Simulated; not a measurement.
In PBEsol (plane waves, PAW), TaC in the zinc blende structure (F-43m) relaxes to a = 4.791 Å. Ta has 4 nearest neighbours from 2.07 Å (tetrahedral); C has 4 nearest neighbours from 2.07 Å (tetrahedral). Its formation energy from the elements is -0.059 eV/atom, with no fitted shifts.

Electronic character: metallic (no gap). Gap from PBEsol with spin–orbit coupling: none (metallic).

The bulk modulus is 2370 kbar. The relaxed-ion elastic constants in GPa are C11 = 336, C12 = 188, C44 = 85.7. The elastic constants imply a Debye temperature near 368 K. The highest mode at Γ lies at 631 cm⁻¹.

The start of the workflow was typed in or built on a structure type; neither database checked (COD, Materials Project) lists it. It is not the phase usual at ambient conditions (space group No. 225). The PBEsol relaxation kept the symmetry of its start; of distortions, only those at the zone centre were tested. The run is not spin-polarised. As this level gives no gap, shear constants depend on the k-mesh and smearing (Fermi–Dirac, 0.1 eV here). As this level gives no gap, phonon frequencies hold no LO–TO term and depend on the k-mesh and smearing (Fermi–Dirac, 0.1 eV here). The references are the lowest solids computed at this level, not always the standard phases. Spin–orbit coupling is left out wherever it is not named.

Potentials: the earlier of the program's two PAW sets. The files were generated under PBE; for other functionals the program regenerates the frozen cores, and for LDA and PBEsol the local potential too.
